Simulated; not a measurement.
**Question.** La3In (Cu3Au type, Pm-3m) is relaxed with the unnamed program at the PBE level (PAW). What lattice parameters of the conventional cell result?

**Answer.** a = 5.078 Å.

The workflow started from a Materials Project entry (that database holds measured and hypothetical structures alike); the Crystallography Open Database files this formula in space group No. 221, but the cells were not matched. Whether it is the stable phase at ambient conditions was not checked. The PBE relaxation kept the symmetry of its start; its stability against distortions is not shown here. Spin–orbit coupling is left out wherever it is not named.

Potentials: the later of the program's two PAW sets.
